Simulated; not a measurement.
ZnO:
Space group Fm-3m (No. 225); a = b = c = 4.2679 Å, α = β = γ = 90.00°

| atom | site | symmetry | x | y | z |
|---|---|---|---|---|---|
| Zn | 4b | m-3m | 0.5000 | 0.5000 | 0.5000 |
| O | 4a | m-3m | 0.0000 | 0.0000 | 0.0000 |
(The calculation used a cell of 2 atoms; values per cell refer to that cell.)

This is the r²SCAN-relaxed structure.

Problem. All from plane-wave PAW r²SCAN, unless another level is named. Predict the electron effective mass.

Solution. 0.21 mₑ (isotropic).

Problem. Give the HSE06 gap on the r²SCAN cell.

Solution. 2.74 eV.

Problem. Predict the weight of the valence-edge state by species (Voronoi cells).

Solution. O 71 %, Zn 29 %.

This is a known high-pressure phase of the composition, computed here at zero pressure and temperature. The cell was relaxed with r²SCAN under the symmetry of its start; whether a distortion lowers the energy is not shown.

Potentials: the earlier of the program's two PAW sets.
